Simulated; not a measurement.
hypothetical MoS₂ (fluorite)

```xyz
6
Lattice="0.0000 5.8527 5.8527 2.9264 2.9264 5.8527 2.9264 2.9264 0.0000" Properties=species:S:1:pos:R:3 pbc="T T T"
Mo     0.0000     0.0000     0.0000
Mo     2.9264     5.8527     2.9264
S      1.4632     1.4632     1.4632
S      1.4632     4.3895     4.3895
S      4.3895     4.3895     4.3895
S      4.3895     7.3159     7.3159
```

A phonon eigenvector at X = (0.5, 0.5, 0.0) is frozen into this cell: atom i moves by Q times the vector below, so Q is the largest atomic displacement, in Å. The cell is held. (q is in reciprocal vectors of the primitive cell; the cell shown is doubled to hold the pattern.)

```json
[
 {"atom": "S3", "x": "0.000", "y": "0.000", "z": "1.000"},
 {"atom": "S4", "x": "0.000", "y": "0.000", "z": "-1.000"},
 {"atom": "S5", "x": "0.000", "y": "0.000", "z": "1.000"},
 {"atom": "S6", "x": "0.000", "y": "0.000", "z": "-1.000"}
]
```

Atoms not listed stay in place.

These are PBEsol (plane waves to 420 eV, PAW, scalar-relativistic) values and carry that method's errors. k mesh 14×14×14 (Γ-centred), Fermi-Dirac smearing 0.05 eV. Energies are smeared free energies. Compression counts positive. The magnetic moment jumps within the scan, so the points may not all belong to one state, and nothing is fitted. With partly filled bands, energies and forces of such displacements shift with the k mesh and the smearing. MoS2 was placed on the fluorite prototype; in this space group it isn't among the measured cells at hand, so it is a hypothetical phase, unless it forms under other conditions; the measured ambient cells at hand have space group No. 194. MoS2 was relaxed with its symmetry unable to fall. Relaxed MoS2 ends ferromagnetic. Other magnetic orders were not checked, so this need not be the ground state. The zero of ΔE is the undisplaced structure.

```
Q (Å)   ΔE (eV/cell)  −dE/dQ from forces (eV/Å)  moment (μB/cell)  P (GPa)
------  ------------  -------------------------  ----------------  -------
-0.440         0.453                      4.530              0.00      3.6
-0.367         0.173                      3.094              0.00      1.0
-0.293         0.001                      1.583              0.00     -1.0
-0.220        -0.073                      0.676              2.01     -1.0
-0.147        -0.083                     -0.373              2.61     -0.9
-0.073        -0.034                     -0.792              3.12     -0.3
0.000          0.000                      0.000              3.38      0.0
0.073         -0.034                      0.792              3.12     -0.3
0.147         -0.083                      0.373              2.61     -0.9
0.220         -0.073                     -0.676              2.01     -1.0
0.293          0.001                     -1.583              0.00     -1.0
0.367          0.173                     -3.094              0.00      1.0
0.440          0.453                     -4.530              0.00      3.6
```

Derived quantities:

| Item | Value |
|---|---|
| Energy at Q = 0.440 Å | 453 meV/cell |
| Space group of the distorted cell | P4_2/nmc (No. 137), lowered from Fm-3m |

(For displaced atoms, the force is minus the slope of the energy, and its curvature is a force constant, which sets phonon frequencies.)
